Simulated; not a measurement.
Is this RbNbP2 stable against decomposition?

The calculation used an electronic-structure code, DFT PBE, scalar-relativistic, plane waves, PAW. Settings: cutoff 420 eV, Γ-centred meshes spaced at most about 0.3 Å⁻¹, and about 0.25 Å⁻¹ or finer for metals (2π included), Gaussian smearing. No spin polarisation.

Energies over the elements count from the elements' standard structures at the same level, with no fitted energy shifts. The references include black phosphorus.

All energies are static (0 K, no zero-point motion). The reference form of P is held partly by dispersion forces, which this level lacks.

The competitors are the elements and 11 reference phases of this chemical system (from databases or known types, among them Nb2P, Nb3P, Nb5P3, Nb7P4, NbP, NbP2, Rb2P3, Rb3P), relaxed at the same level; other known phases may be missing.

The candidate was reached from: close-packed anion layers stacked AB.

Space group P-3m1 (No. 164). a = 3.580 Å, b = 3.580 Å, c = 8.294 Å, α = 90.00°, β = 90.00°, γ = 120.00°
```tsv
atom	site	symmetry	x	y	z
Rb	1a	-3m.	0.0000	0.0000	0.0000
Nb	1b	-3m.	0.0000	0.0000	0.5000
P	2d	3m.	0.3333	0.6667	0.6824
```

The lowest competing mixture at this composition:

```json
{"phase": "Rb", "space group": "-", "source": "element", "share of atoms": "0.0833", "ΔE_f (eV/atom)": "-0.0019"}
{"phase": "NbP", "space group": "I4_1md (No. 109)", "source": "Materials Project", "share of atoms": "0.5000", "ΔE_f (eV/atom)": "-1.039"}
{"phase": "Rb2P3", "space group": "Fmmm (No. 69)", "source": "Materials Project", "share of atoms": "0.4167", "ΔE_f (eV/atom)": "-0.465"}
```

The lowest database cell of Rb (-0.0019) lies slightly below the reference, hence the non-zero entry.

Problem. What are the hull's energy here, the candidate's formation energy and its margin?

Solution. The hull lies at -0.713 eV/atom, the weighted sum of the last column. The candidate has -0.420 eV/atom, which is 0.29 eV/atom above it. The candidate matches no cell in the subsets of the Crystallography Open Database and the Materials Project at hand. The margin is far too high for a likely synthesis.
